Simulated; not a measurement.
## AcIr3 in the TiAl3-type structure

Method: PBEsol, scalar-relativistic; no spin polarisation; PAW, 600 eV, 10×10×10 k-mesh, Gaussian smearing of 0.05 eV; PAW files: the program's generated set soft_2.

```
Ac Ir
1.0
    -2.16156    2.16156    4.23948
     2.16156   -2.16156    4.23948
     2.16156    2.16156   -4.23948
Ac Ir
1 3
Direct
  0.00000 0.00000 0.00000
  0.50000 0.50000 0.00000
  0.75000 0.25000 0.50000
  0.25000 0.75000 0.50000
```

The structure was built from a prototype; whether the compound forms in it isn't claimed.

At this volume the pressure is -12.9 GPa, so the search was stopped short, and this level's equilibrium lies at a smaller volume.

Path: Γ–X–P–N–Γ–M–S | S0–Γ | X–R | G–M, with Γ = (0.000, 0.000, 0.000), X = (0.000, 0.000, 0.500), P = (0.250, 0.250, 0.250), N = (0.000, 0.500, 0.000), M = (0.500, 0.500, -0.500), S = (0.315, 0.685, -0.315), S0 = (-0.315, 0.315, 0.315), R = (-0.130, 0.130, 0.500), G = (0.500, 0.500, -0.130) in reciprocal vectors of the calculation's cell.

Levels between -3 and 5 eV from the Fermi level at the path's named points:
```tsv
point	below E_F (eV)	above E_F (eV)
Γ	-2.66 -2.66 -1.89 -1.89 -1.57 -1.36 -1.14 -1.14 -0.51 -0.07	1.04 3.32 3.90 3.93 3.93 4.09 4.23
X	-2.64 -2.62 -2.52 -2.19 -2.16 -2.03 -1.53 -1.35 -1.32 -0.90 -0.85 -0.12	0.31 2.00 2.28 2.46 3.57 4.72 4.87
P	-2.36 -2.36 -2.16 -1.96 -1.76 -1.72 -1.72 -1.02 -0.32 -0.02	0.01 0.01 0.52 2.45 2.45 3.92 3.92
N	-2.88 -2.60 -2.53 -2.36 -2.33 -1.87 -1.75 -1.54 -0.95 -0.55 -0.44	0.39 0.98 1.10 3.05 3.20
M	-2.59 -1.43 -1.09 -1.09 -0.47 -0.04	0.02 0.02 0.48 1.04 3.40 3.40 4.15
S and S0	-2.88 -2.59 -2.06 -1.99 -1.83 -1.37 -0.88 -0.84 -0.76 -0.45	0.00 0.48 1.09 3.64 4.64
R and G	-2.98 -2.94 -2.91 -2.79 -2.48 -2.17 -1.82 -1.80 -1.50 -1.43 -0.45 -0.33 -0.30	0.17 1.14 2.34 2.36 4.14 4.72 4.96
```

Q: By these bands, is it a metal or an insulator, and if it has a gap, where are the band edges on this path?

A: A metal: bands cross the Fermi level.

Scalar-relativistic only: spin–orbit splittings of the heavy atoms' levels are missing.

Run time: the PBEsol single point behind this (4 atoms in its input) took 48 s of wall time on 4 threads (processor not recorded). The program was a development build.
